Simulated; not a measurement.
Input:

SnSe:
```yaml
crystal:
  lattice:
    - [4.24091, 0.00000, 0.00000]
    - [-2.12045, 3.67273, 0.00000]
    - [0.00000, 0.00000, 10.36740]
  atoms:
    - { symbol: Sn, position: [0.33350, 0.00000, 0.33333] }
    - { symbol: Sn, position: [0.00000, 0.33350, 0.66667] }
    - { symbol: Sn, position: [0.66650, 0.66650, 0.00000] }
    - { symbol: Se, position: [0.33333, 0.00000, 0.83333] }
    - { symbol: Se, position: [0.00000, 0.33333, 0.16667] }
    - { symbol: Se, position: [0.66667, 0.66667, 0.50000] }
```

This is the r²SCAN+D4-relaxed structure.

### Question
All from r²SCAN+D4 (plane waves, PAW), unless another level is named. Estimate the gap with spin–orbit coupling.

### Answer
about 0.25 eV on the mesh and path. This is an upper bound: the 8×8×3 mesh alone gives 0.44 eV, and the bands may come closer still at points not sampled.

### Question
Predict the formation energy from the elements (no fitted shifts).

### Answer
-0.43 eV/atom.

Space group P3_121 (No. 152) as run; the relaxed cell is very nearly rock salt (Fm-3m), in a hexagonal setting. The start of the workflow was typed in or built on a structure type; the Crystallography Open Database files this formula in space group No. 225, but the cells were not matched. It is not the phase usual at ambient conditions (space group No. 62). The r²SCAN+D4 relaxation kept the symmetry of its start; whether a distortion lowers the energy is not shown. The references are the lowest solids computed at this level, not always the standard phases. Scalar-relativistic: spin–orbit coupling is off unless named, which matters more the heavier the elements.

Potentials: the later of the program's two PAW sets.
